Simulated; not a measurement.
A starting guess for Ca:

```
CELL_PARAMETERS angstrom
     -2.24000     2.24000     2.24000
      2.24000    -2.24000     2.24000
      2.24000     2.24000    -2.24000
ATOMIC_POSITIONS crystal
  Ca 0.00000 0.00000 0.00000
```

Task: What pressure does r²SCAN (plane waves, PAW) find here?

Result: -0.6 GPa.

Task: Cell and atoms are relaxed under the start's symmetry. What changes?

Result: The volume shrinks by 3.7 % and the energy changes by -3 meV/atom; space group Im-3m. Structure at the end of this first relaxation, on a coarse k-mesh:
```
CELL_PARAMETERS angstrom
     -2.21200     2.21200     2.21200
      2.21200    -2.21200     2.21200
      2.21200     2.21200    -2.21200
ATOMIC_POSITIONS crystal
  Ca 0.00000 0.00000 0.00000
```

This is a known high-temperature phase of the composition, computed here at zero pressure and temperature. The cell was relaxed with r²SCAN under the symmetry of its start; whether a distortion lowers the energy is not shown.

Potentials: the later of the program's two PAW sets.
